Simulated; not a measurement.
Problem. CuI (wurtzite, P6_3mc) is relaxed with LDA (plane waves, PAW). What lattice parameters of the conventional cell result?

Solution. a = 4.131 Å, c = 6.811 Å.

Problem. Give the free coordinates with the occupied sites.

Solution. In one choice of origin and axes:

| atom | site | symmetry | x | y | z |
|---|---|---|---|---|---|
| Cu | 2b | 3m. | 0.3333 | 0.6667 | 0.3736 |
| I | 2b | 3m. | 0.3333 | 0.6667 | 0.0014 |

Problem. Is it a metal or does it have a gap at this level?

Solution. A gap of 1.27 eV, direct.

The first step of the workflow began from a Materials Project structure, measured or hypothetical; the Crystallography Open Database files this formula in space group No. 186, but the cells were not matched. It is not the phase usual at ambient conditions (space group No. 216). The LDA relaxation kept the symmetry of its start; phonons on a q-mesh show no instability. The run is not spin-polarised. Scalar-relativistic: spin–orbit coupling is off unless named, which matters more the heavier the elements.

Potentials: the later of the program's two PAW sets.
